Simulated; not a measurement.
Data:

Ta₄N₅:
```cif
data_N10Ta8
_chemical_formula_sum 'Ta8 N10'
_space_group_name_H-M_alt 'I4/m'
_space_group_IT_number 87
_space_group_name_Hall '-I 4'
_cell_length_a 6.82215
_cell_length_b 6.82215
_cell_length_c 4.25845
_cell_angle_alpha 90.000
_cell_angle_beta 90.000
_cell_angle_gamma 90.000
loop_
_atom_site_label
_atom_site_type_symbol
_atom_site_symmetry_multiplicity
_atom_site_Wyckoff_symbol
_atom_site_fract_x
_atom_site_fract_y
_atom_site_fract_z
_atom_site_occupancy
Ta1 Ta 8 h 0.39512 0.21559 0.00000 1
N1 N 2 b 0.00000 0.00000 0.50000 1
N2 N 8 h 0.09155 0.30627 0.00000 1
```
(The calculation used a cell of 9 atoms; values per cell refer to that cell.)

This is the PBEsol-relaxed structure.

All from PBEsol (plane waves, PAW), unless another level is named. Give the electronic character.

metallic (no gap).

What about the formation energy from the elements (no fitted shifts)?

-1.25 eV/atom.

And the density of states at the Fermi level?

0.17 states/eV per atom (mean over ±0.08 eV).

The workflow started from a Materials Project entry (that database holds measured and hypothetical structures alike); the Crystallography Open Database copy checked does not list it. Its standing as an ambient phase is unchecked. The PBEsol relaxation kept the symmetry of its start; its stability against distortions is not shown here. No spin polarisation was allowed. With an odd number of electrons in the cell and no spin polarisation, the count alone makes it a metal. The references are the lowest solids computed at this level, not always the standard phases (solids in place of the gases). Spin–orbit coupling is left out wherever it is not named.

Potentials: the later of the program's two PAW sets.
